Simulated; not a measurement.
Input file for the program:

Input:
```yaml
crystal:
  lattice:
    - [-2.4018499851, 2.4018499851, 7.9978345264]
    - [2.4018499851, -2.4018499851, 7.9978345264]
    - [2.4018499851, 2.4018499851, -7.9978345264]
  atoms:
    - { symbol: Sr, position: [0.675005224, 0.675005224, 0.0] }
    - { symbol: Sr, position: [0.324994776, 0.324994776, 0.0] }
    - { symbol: Sr, position: [0.5, 0.0, 0.5] }
    - { symbol: Sr, position: [0.0, 0.5, 0.5] }
    - { symbol: P, position: [0.8647645008, 0.8647645008, 0.0] }
    - { symbol: P, position: [0.1352354992, 0.1352354992, 0.0] }
    - { symbol: O, position: [0.5, 0.5, 0.0] }
kpoints:
  mp_grid: { grid: [8, 8, 8] }
hamiltonian:
  xc: r2scan
  pseudopotentials: { paw: { folder: ./paw }, kind: paw }
scf:
  occupations: { method: gaussian, width: 0.01 }
relax:
  f_tol: 0.002
  max_steps: 60
  cell: { stress_tol: 0.008 }
output: { eigenvalues: true }
```

Output (shortened):

```
basis.fft_grid_basis auto: the FFT boxes are laid along the combinations [[1, 0, 1], [0, 1, 1], [0, 0, 1]] of the cell's own vectors, 4.804, 4.804 and 8.689 Å …
Pseudopotential: Sr, paw, valence charge 10
Pseudopotential: P, paw, valence charge 5
Pseudopotential: O, paw, valence charge 6
Functional definition: r2SCAN
Crystal: 7 atoms, lattice volume = 184.554 Å³
Basis set: ecut = 500 eV, 4669 PW (Γ), FFT grids on a1+a3, a2+a3, a3, exchange–correlation on 144×144×256 points (64 copies of the dense FFT grid, shifted against one another)
Bands: 35, of which v1, the nominal top of the filled ones, is band 28 counted from 1 (27 counted from 0)
Symmetry: 16 space group operations
Space group: I4/mmm (ITA 139), of the structure as read, at distance tolerance 5.7e-5 Å
k-points: 59 of 512
SCF iter   1: F=—  HF=-16318.225814 eV  |F-HF|=—  |Δ(HF+E_count)|=         —  Δρ=6.95e-2  dr2=1.01e1  dr2_τ=2.58e-1  ethr=3.10e-3  ⟨swp⟩=13.9  Hψ=14578  notcnv=0
preconditioner: auto → Resta (q_TF=auto, 2.236 Å⁻¹)
SCF iter   2: F=—  HF=-16317.294741 eV  |F-HF|=—  |Δ(HF+E_count)|=   9.31e-1  Δρ=3.10e-2  dr2=1.72e0  dr2_τ=3.55e-1  ethr=3.10e-3  ⟨swp⟩=4.9  Hψ=5813  notcnv=0  defer=117
SCF iter   3: F=—  HF=-16317.196710 eV  |F-HF|=—  |Δ(HF+E_count)|=   9.80e-2  Δρ=1.24e-2  dr2=4.26e-1  dr2_τ=6.86e-3  ethr=3.07e-3  ⟨swp⟩=2.3  Hψ=4228  notcnv=0  defer=118
SCF iter   4: F=—  HF=-16317.325666 eV  |F-HF|=—  |Δ(HF+E_count)|=   1.29e-1  Δρ=3.92e-3  dr2=3.54e-2  dr2_τ=2.11e-3  ethr=7.61e-4  ⟨swp⟩=3.1  Hψ=3951  notcnv=0  defer=118
SCF iter   5: F=—  HF=-16317.324655 eV  |F-HF|=—  |Δ(HF+E_count)|=   1.01e-3  Δρ=5.99e-4  dr2=1.01e-3  dr2_τ=3.70e-5  ethr=6.33e-5  ⟨swp⟩=3.4  Hψ=3598  notcnv=0  defer=118
SCF iter   6: F=—  HF=-16317.325191 eV  |F-HF|=—  |Δ(HF+E_count)|=   5.36e-4  Δρ=1.60e-4  dr2=4.49e-5  dr2_τ=3.62e-6  ethr=1.80e-6  ⟨swp⟩=3.1  Hψ=4327  notcnv=0  defer=117
SCF iter   7: F=—  HF=-16317.325390 eV  |F-HF|=—  |Δ(HF+E_count)|=   2.00e-4  Δρ=3.57e-5  dr2=4.07e-6  dr2_τ=1.84e-7  ethr=8.02e-8  ⟨swp⟩=2.0  Hψ=3594  notcnv=0  defer=117
SCF iter   8: F=—  HF=-16317.325391 eV  |F-HF|=—  |Δ(HF+E_count)|=   4.22e-7  Δρ=7.76e-6  dr2=2.83e-7  dr2_τ=1.63e-8  ethr=7.28e-9  ⟨swp⟩=2.2  Hψ=3099  notcnv=0  defer=117
SCF iter   9: F=-16317.325391 eV  HF=-16317.325391 eV  |F-HF|=8.44e-9  |Δ(HF+E_count)|=   7.55e-9  Δρ=2.57e-6  dr2=3.04e-8  dr2_τ=1.45e-9  ethr=1.79e-10  ⟨swp⟩=18.7  Hψ=13385  notcnv=0
SCF 1 converged in 9 iterations: F = -16317.325391 eV  dr2 = 3.04e-8
relax step   1: F+E_penalty+E_count = -16317.32539086 eV  Δ(F+E_penalty+E_count) = +0.000e0 eV  max|allowed force component| = 3.861e-3 eV/Å  Δτ_max = 0.0000 Å  P = +0.012 GPa  Ω = 184.554 Å³  (9 SCF iters, dr2 threshold 1.00e-7 eV, accepted)
Crystal: 7 atoms, lattice volume = 184.612 Å³
Basis set: ecut = 500 eV, 4685 PW (Γ), FFT grids on a1+a3, a2+a3, a3, exchange–correlation on 144×144×256 points (64 copies of the dense FFT grid, shifted against one another)
iter 1 solved again at ethr=1.31e-8 eV; its pass at ethr=3.10e-3 eV (dr2=7.32e-6 eV) is discarded
SCF iter   1: F=—  HF=-16317.325130 eV  |F-HF|=—  |Δ(HF+E_count)|=         —  Δρ=6.32e-5  dr2=8.21e-6  dr2_τ=1.53e-4  ethr=1.31e-8  ⟨swp⟩=4.2  Hψ=13421  notcnv=0
preconditioner: auto → Resta (q_TF=auto, 2.236 Å⁻¹)
SCF iter   2: F=—  HF=-16317.325208 eV  |F-HF|=—  |Δ(HF+E_count)|=   7.79e-5  Δρ=3.41e-5  dr2=2.02e-6  dr2_τ=1.34e-7  ethr=1.31e-8  ⟨swp⟩=2.0  Hψ=3717  notcnv=0
SCF iter   3: F=—  HF=-16317.325380 eV  |F-HF|=—  |Δ(HF+E_count)|=   1.72e-4  Δρ=2.23e-5  dr2=7.46e-7  dr2_τ=1.00e-7  ethr=3.61e-9  ⟨swp⟩=2.0  Hψ=3479  notcnv=0
SCF iter   4: F=—  HF=-16317.325380 eV  |F-HF|=—  |Δ(HF+E_count)|=   1.15e-7  Δρ=3.38e-6  dr2=1.72e-8  dr2_τ=3.41e-9  ethr=1.33e-9  ⟨swp⟩=2.0  Hψ=3232  notcnv=0
SCF iter   5: F=—  HF=-16317.325380 eV  |F-HF|=—  |Δ(HF+E_count)|=   2.80e-8  Δρ=9.37e-7  dr2=1.37e-9  dr2_τ=1.56e-10  ethr=3.07e-11  ⟨swp⟩=2.3  Hψ=3733  notcnv=0
SCF iter   6: F=-16317.325380 eV  HF=-16317.325380 eV  |F-HF|=3.27e-11  |Δ(HF+E_count)|=   1.04e-9  Δρ=2.75e-7  dr2=1.29e-10  dr2_τ=9.49e-12  ethr=2.07e-12  ⟨swp⟩=7.5  Hψ=9299  notcnv=0
SCF 2 converged in 6 iterations: F = -16317.325380 eV  dr2 = 1.29e-10
relax step   2: F+E_penalty+E_count = -16317.32537956 eV  Δ(F+E_penalty+E_count) = +1.129e-5 eV  max|allowed force component| = 6.705e-3 eV/Å  Δτ_max = 0.0016 Å  P = -0.007 GPa  Ω = 184.612 Å³  energy of the carried Pulay correction = -5.199e-6 eV  (6 SCF …
Crystal: 7 atoms, lattice volume = 184.590 Å³
iter 1 solved again at ethr=4.83e-9 eV; its pass at ethr=3.10e-3 eV (dr2=2.70e-6 eV) is discarded
SCF iter   1: F=—  HF=-16317.325366 eV  |F-HF|=—  |Δ(HF+E_count)|=         —  Δρ=3.85e-5  dr2=2.84e-6  dr2_τ=5.67e-5  ethr=4.83e-9  ⟨swp⟩=4.1  Hψ=12836  notcnv=0
preconditioner: auto → Resta (q_TF=auto, 2.236 Å⁻¹)
SCF iter   2: F=—  HF=-16317.325394 eV  |F-HF|=—  |Δ(HF+E_count)|=   2.81e-5  Δρ=2.07e-5  dr2=7.01e-7  dr2_τ=4.59e-8  ethr=4.83e-9  ⟨swp⟩=2.0  Hψ=3717  notcnv=0
SCF iter   3: F=—  HF=-16317.325394 eV  |F-HF|=—  |Δ(HF+E_count)|=   1.12e-7  Δρ=1.34e-5  dr2=2.65e-7  dr2_τ=3.49e-8  ethr=1.25e-9  ⟨swp⟩=2.0  Hψ=3479  notcnv=0
SCF iter   4: F=—  HF=-16317.325393 eV  |F-HF|=—  |Δ(HF+E_count)|=   3.62e-8  Δρ=2.07e-6  dr2=6.11e-9  dr2_τ=1.16e-9  ethr=4.72e-10  ⟨swp⟩=2.0  Hψ=3230  notcnv=0
SCF iter   5: F=—  HF=-16317.325393 eV  |F-HF|=—  |Δ(HF+E_count)|=   1.17e-8  Δρ=5.45e-7  dr2=5.08e-10  dr2_τ=4.96e-11  ethr=1.09e-11  ⟨swp⟩=2.4  Hψ=3754  notcnv=0
SCF iter   6: F=—  HF=-16317.325393 eV  |F-HF|=—  |Δ(HF+E_count)|=  4.22e-10  Δρ=1.65e-7  dr2=4.74e-11  dr2_τ=3.58e-12  ethr=1.00e-12  ⟨swp⟩=2.6  Hψ=3501  notcnv=0
SCF iter   7: F=—  HF=-16317.325393 eV  |F-HF|=—  |Δ(HF+E_count)|=  2.91e-11  Δρ=4.11e-8  dr2=3.25e-12  dr2_τ=3.05e-13  ethr=1.00e-12  ⟨swp⟩=1.0  Hψ=2065  notcnv=0
SCF iter   8: F=-16317.325393 eV  HF=-16317.325393 eV  |F-HF|=1.82e-12  |Δ(HF+E_count)|=  1.82e-12  Δρ=1.01e-8  dr2=1.86e-13  dr2_τ=1.02e-14  ethr=1.00e-12  ⟨swp⟩=8.1  Hψ=10962  notcnv=0
SCF 3 converged in 8 iterations: F = -16317.325393 eV  dr2 = 1.86e-13
relax step   3: F+E_penalty+E_count = -16317.32539348 eV  Δ(F+E_penalty+E_count) = -2.623e-6 eV  max|allowed force component| = 4.648e-4 eV/Å  Δτ_max = 0.0006 Å  P = +0.001 GPa  Ω = 184.590 Å³  energy of the carried Pulay correction = -3.242e-6 eV  (8 SCF iters, accepted)
Crystal: 7 atoms, lattice volume = 184.590 Å³
iter 1 solved again at ethr=5.77e-7 eV; its pass at ethr=3.10e-3 eV (dr2=3.23e-4 eV) is discarded
SCF iter   1: F=—  HF=-16317.325226 eV  |F-HF|=—  |Δ(HF+E_count)|=         —  Δρ=1.70e-6  dr2=6.09e-9  dr2_τ=5.74e-10  ethr=5.77e-7  ⟨swp⟩=4.8  Hψ=22310  notcnv=0
preconditioner: auto → Resta (q_TF=auto, 2.236 Å⁻¹)
SCF iter   2: F=—  HF=-16317.325396 eV  |F-HF|=—  |Δ(HF+E_count)|=   1.70e-4  Δρ=1.32e-6  dr2=4.05e-9  dr2_τ=7.21e-10  ethr=1.09e-11  ⟨swp⟩=5.1  Hψ=6660  notcnv=0
SCF iter   3: F=—  HF=-16317.325396 eV  |F-HF|=—  |Δ(HF+E_count)|=  3.46e-10  Δρ=7.08e-7  dr2=1.08e-9  dr2_τ=1.48e-10  ethr=7.23e-12  ⟨swp⟩=2.0  Hψ=2562  notcnv=0
SCF iter   4: F=—  HF=-16317.325396 eV  |F-HF|=—  |Δ(HF+E_count)|=  4.69e-10  Δρ=4.74e-7  dr2=4.18e-10  dr2_τ=6.75e-11  ethr=1.93e-12  ⟨swp⟩=1.6  Hψ=2124  notcnv=0
SCF iter   5: F=—  HF=-16317.325396 eV  |F-HF|=—  |Δ(HF+E_count)|=  6.77e-10  Δρ=1.84e-7  dr2=6.75e-11  dr2_τ=8.75e-12  ethr=1.00e-12  ⟨swp⟩=2.0  Hψ=2507  notcnv=0
SCF iter   6: F=—  HF=-16317.325396 eV  |F-HF|=—  |Δ(HF+E_count)|=  6.18e-11  Δρ=1.02e-7  dr2=2.35e-11  dr2_τ=2.31e-12  ethr=1.00e-12  ⟨swp⟩=1.0  Hψ=2066  notcnv=0
SCF iter   7: F=—  HF=-16317.325396 eV  |F-HF|=—  |Δ(HF+E_count)|=  3.64e-12  Δρ=6.80e-8  dr2=1.14e-11  dr2_τ=9.87e-13  ethr=1.00e-12  ⟨swp⟩=1.1  Hψ=2068  notcnv=0
SCF iter   8: F=—  HF=-16317.325396 eV  |F-HF|=—  |Δ(HF+E_count)|=    0.00e0  Δρ=4.45e-8  dr2=4.55e-12  dr2_τ=4.31e-13  ethr=1.00e-12  ⟨swp⟩=1.2  Hψ=2102  notcnv=0
SCF iter   9: F=-16317.325396 eV  HF=-16317.325396 eV  |F-HF|=1.46e-11  |Δ(HF+E_count)|=  1.46e-11  Δρ=1.59e-8  dr2=5.86e-13  dr2_τ=5.39e-14  ethr=1.00e-12  ⟨swp⟩=7.2  Hψ=11694  notcnv=0
SCF 4 converged in 9 iterations: F = -16317.325396 eV  dr2 = 5.86e-13
relax step   4: F+E_penalty+E_count = -16317.32539617 eV  Δ(F+E_penalty+E_count) = -2.690e-6 eV  max|allowed force component| = 4.650e-4 eV/Å  Δτ_max = 0.0000 Å  P = +0.001 GPa  Ω = 184.590 Å³  stress off target by 5.07e-3 GPa  SCF on the basis re-selected at …
basis re-selected at this cell: Δ(F+E_penalty+E_count) = -2.690e-6 eV, ΔP =  0.000 GPa vs the last step
the relaxation is at rest under the 16 symmetry operations that the run kept from its start: a minimum is not shown …
SCF converged after 9 iterations
Free energy (F): -16317.325396 eV
Harris-Foulkes:  -16317.325396 eV  (|F-HF|=1.46e-11)
Internal energy: -16317.325396 eV  (E = F + TS)
E sigma→0 (E₀):  -16317.325396 eV
Fermi energy:    7.839535 eV
--- Per-component energies (eV) ---
  E_band       = -405.191620
  E_kinetic    = 1243.036929
  E_local      = -3568.851982  (includes V_loc(G=0)·N_el)
  E_nonlocal   = 1044.273146
  E_hartree    = 990.933570
  E_xc         = -869.578026
  E_vxc        = -917.273404  (∫ρ·V_xc dr)
  E_paw        = -12145.521985  (= ΣΔE_a)
  E_vpaw       = -236.231858  (= ΣTr[D̂ρ^β])
  E_aug_tail   = 0.000241  (compensation charges beyond the density's cutoff)
  E_vtau       = 47.988176  (kinetic-family band-sum trace: ∫τ·v_τ [+ j·A + Jᵃ·Aᵃ] dr)
  E_ewald      = -3010.819518
  E_core_change = -0.797770  (= ΣΔE_core)
  E_smearing   =  0.000000  (= −TS)
  E_closure    = 0.000000  (closes the sum)
  Σ components = -16317.325396   (vs F -16317.325396, Δ=0.00e0)
  [band-id]    e_kinetic+e_local+e_nonlocal+2·e_hartree+e_vxc+e_vpaw+e_augmentation_tail+e_vtau = -405.191614   (vs E_band -405.191620, Δ=6.07e-6)
--- Forces (eV/Å), atoms counted from 1 ---
  atom   1  Sr     0.00000000     0.00000000    -0.00001589
  atom   2  Sr     0.00000000     0.00000000     0.00001589
  atom   3  Sr     0.00000000     0.00000000     0.00000000
  atom   4  Sr     0.00000000     0.00000000     0.00000000
  atom   5  P      0.00000000     0.00000000     0.00046500
  atom   6  P      0.00000000     0.00000000    -0.00046500
  atom   7  O      0.00000000     0.00000000     0.00000000
  max |Σ_I F_I| component: 6.51e-19 eV/Å
--- Stress (GPa, compression-positive) ---
       -0.000732       0.000000       0.000000
        0.000000      -0.000732       0.000000
        0.000000       0.000000       0.005072
  P = ⅓ Tr σ = 0.0012 GPa (0.012 kbar)
--- Band table (eV; the first three rows and the last of 59) ---
  k-point 0: bands = ["-29.1769", "-29.1616", "-28.3932", "-28.2108", "-11.4815", "-10.6302", "-10.5987", "-10.5987", "-10.5649", "-10.5649", "-10.3383", "-10.2240", "-10.2240", "-9.8935", "-9.7199", "-9.4772", "-9.4772", "-1.7329", "-1.1985", "3.9923", …
  k-point 1: bands = ["-29.1754", "-29.1623", "-28.3793", "-28.2235", "-11.8065", "-10.6579", "-10.6094", "-10.5577", "-10.5565", "-10.5535", "-10.4493", "-10.1119", "-10.0319", "-9.8830", "-9.7322", "-9.4572", "-9.2943", "-1.6286", "-1.1932", "3.9055", …
  k-point 2: bands = ["-29.1718", "-29.1641", "-28.3454", "-28.2541", "-12.3388", "-10.6601", "-10.6355", "-10.5949", "-10.5438", "-10.5224", "-10.4639", "-10.1279", "-9.8524", "-9.8110", "-9.7613", "-9.4065", "-8.7226", "-1.4052", "-1.2184", "3.7196", …
  k-point 58: bands = ["-29.1754", "-29.1632", "-28.3932", "-28.2108", "-11.4712", "-10.6690", "-10.6300", "-10.6300", "-10.5270", "-10.5270", "-10.2858", "-10.2303", "-10.2303", "-9.9217", "-9.7199", "-9.4775", "-9.4775", "-1.5569", "-1.3848", "4.0681", …
--- Relaxed structure (3 steps of the walk, 2 accepted, 1 SCFs on fresh bases) ---
  F+E_penalty+E_count = -16317.32539617 eV   max|allowed force component| = 4.650e-4 eV/Å   (the final SCF, on the basis selected at the relaxed cell)
  cell:  # Å, volume = 184.5902 Å³
    - [-2.401908266695225, 2.401908266695225, 7.999000099131258]
    - [2.401908266695225, -2.401908266695225, 7.999000099131258]
    - [2.401908266695225, 2.401908266695225, -7.999000099131258]
  atoms:
    - { symbol: Sr, position: [0.6749663568384306, 0.6749663568384306, 0.0] }
    - { symbol: Sr, position: [0.3250336431615693, 0.3250336431615693, 0.0] }
    - { symbol: Sr, position: [0.5, 0.0, 0.5] }
    - { symbol: Sr, position: [0.0, 0.5, 0.5] }
    - { symbol: P, position: [0.8647351639109512, 0.8647351639109512, 0.0] }
    - { symbol: P, position: [0.1352648360890489, 0.1352648360890489, 0.0] }
    - { symbol: O, position: [0.5, 0.5, 0.0] }
```

Cost: very roughly 100 core-seconds on shared cores.

The workflow started from a Materials Project entry (that database holds measured and hypothetical structures alike); the Crystallography Open Database copy checked does not list it. Whether it is the stable phase at ambient conditions was not checked. The cell was relaxed with r²SCAN under the symmetry of its start; its stability against distortions is not shown here. Scalar-relativistic: spin–orbit coupling is off unless named, which matters more the heavier the elements.

Potentials: the earlier of the program's two PAW sets. The files were generated under PBE; for other functionals the program regenerates the frozen cores, and for LDA and PBEsol the local potential too.

The program is a plane-wave DFT code.
